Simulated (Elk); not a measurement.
**Momentum density of LuPd (Pm-3m)**

```yaml
crystal:
  lattice:
    - [3.41500, 0.00000, 0.00000]
    - [0.00000, 3.41500, 0.00000]
    - [0.00000, 0.00000, 3.41500]
  atoms:
    - { symbol: Lu, position: [0.00000, 0.00000, 0.00000] }
    - { symbol: Pd, position: [0.50000, 0.50000, 0.50000] }
```

Conventional cell: a = 3.415 Å, b = 3.415 Å, c = 3.415 Å, α = 90.00°, β = 90.00°, γ = 90.00°. Around Lu (atom 1) lie 8 Pd at 2.96 Å. Pd (atom 2) has 8 Lu at 2.96 Å as nearest neighbours.

Level of theory, where no other is named: PBEsol, all-electron APW+lo in Elk 11.2.3 with local patches, scalar-relativistic. k mesh 8×8×8, Fermi-Dirac smearing of 0.027 eV, RKmax 7.5. Cell and positions are as listed in the database, not relaxed. The structure is one entry of a database and needn't be the stable phase.

The momentum density of the 43 electrons in bands (cores left out) is summed up to 8 bohr⁻¹ and integrated over planes: J(p) = ∬ ρ(p) d²p⊥, in electrons a cell per bohr⁻¹, impulse approximation, no correlation correction.

**Question.** What are the directional profiles (Cartesian directions)?

**Answer.** 

```csv
p (bohr⁻¹),J[100],J[110],J[111]
0.00,11.636,12.121,11.958
0.25,11.305,11.349,11.528
0.50,10.672,10.174,10.154
0.75,8.614,8.691,8.683
1.00,7.203,7.255,7.130
1.25,5.732,5.754,5.818
1.50,4.580,4.518,4.607
1.75,3.485,3.536,3.459
2.00,2.832,2.808,2.788
2.25,2.288,2.281,2.272
2.50,1.874,1.868,1.913
2.75,1.544,1.558,1.559
3.00,1.343,1.341,1.334
3.25,1.175,1.172,1.165
3.50,1.030,1.029,1.026
3.75,0.905,0.910,0.910
4.00,0.804,0.804,0.805
```

**Question.** How many electrons have |p| along the first direction under 4 bohr⁻¹?

**Answer.** Twice the area under J[100] is 35.40 (the cutoff trims the planes, and the coarse grid in p adds an error of a per cent or so) of 43; the rest lies at higher momentum, in the tails that orthogonality to the cores and any tightly bound shells give, or beyond the cutoff.

Caveats: this read-out of Elk was held against a second program or published values on a few crystals only; momentum cutoff trims the tails of tight shells; anisotropy of a metal carries mesh noise.

Cost: a run of the Elk calculation behind this (2 atoms in its input, one SCF iteration) took 90 s of wall time on one thread of Arm Neoverse V1. Launch command: `OMP_NUM_THREADS=1 elk`. The host was shared with other jobs, which can slow a run.
